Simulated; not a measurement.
Hf (bcc (W type), space group No. 229) at seven volumes, PBE (plane waves, PAW), scaled uniformly. One row is withheld.

| V (Å³/atom) | P (GPa) |
|---|---|
| 20.261 | 11.17 |
| 20.929 | 6.97 |
| 21.597 | 3.26 |
| 22.265 | 0.00 |
| 22.933 | ? |
| 23.601 | -5.31 |
| 24.269 | -7.46 |

**Question.** Fit the shown pressures and predict the withheld one.

**Answer.** P = (3/2)B₀(x^(7/2) − x^(5/2))[1 + (3/4)(B′ − 4)(x − 1)] with x = (V₀/V)^(2/3). Least squares on the six rows gives V₀ = 22.269 Å³/atom, B₀ = 101 GPa, B′ = 3.43. At V = 22.933, x = 0.9806 and P = -2.82 GPa. The run itself gave -2.84 GPa.

Space group Im-3m (bcc (W type)). This is a known high-temperature phase of the composition, computed here at zero pressure and temperature. Symmetry was held in the PBE relaxation. At this level the phase is mechanically unstable. The run is not spin-polarised. Scalar-relativistic: spin–orbit coupling is off unless named, which matters more the heavier the elements.

Potentials: the later of the program's two PAW sets.
